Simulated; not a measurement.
Li3Bi2: balancing the decomposition

Computed with DFT PBE, scalar-relativistic, plane waves, PAW. Settings: cutoff 420 eV, Γ-centred meshes spaced at most about 0.3 Å⁻¹, and about 0.25 Å⁻¹ or finer for metals (2π included), Gaussian smearing. No spin polarisation.

Energies over the elements count from the elements' standard structures at the same level, with no fitted energy shifts.

All energies are static (0 K, no zero-point motion). These runs have no spin–orbit coupling, which can matter for Bi.

A trial structure of Li3Bi2 (reached from: random cell; relaxed: space group P4/mmm (No. 123), a = 5.361 Å, c = 5.467 Å) has a formation energy of -0.099 eV/atom. At its composition the lowest mixture among the elements and 2 reference phases computed alike (others may be missing) consists of these:

```json
{"phase": "LiBi (P4/mmm)", "source": "Materials Project", "ΔE_f (eV/atom)": "-0.384"}
{"phase": "Li3Bi (Fm-3m)", "source": "Materials Project", "ΔE_f (eV/atom)": "-0.547"}
```

Q: Write the balanced decomposition and find its energy per atom, per formula unit and per mole of formula units.

A: Balancing Li and Bi gives 2 Li3Bi2 → 3 LiBi + Li3Bi. The left side holds 10 atoms, and the products take 6/10 (LiBi) and 4/10 (Li3Bi) of them. The mixture therefore lies at 6/10 × (-0.384) + 4/10 × (-0.547) = -0.449 eV/atom. The reaction energy is -0.449 − (-0.099) = -0.350 eV/atom. Times 5 atoms that is -1.750 eV per Li3Bi2, and times 96.485 it is -169 kJ per mole of Li3Bi2. Decomposition is downhill, so the trial structure is unstable against this mixture.
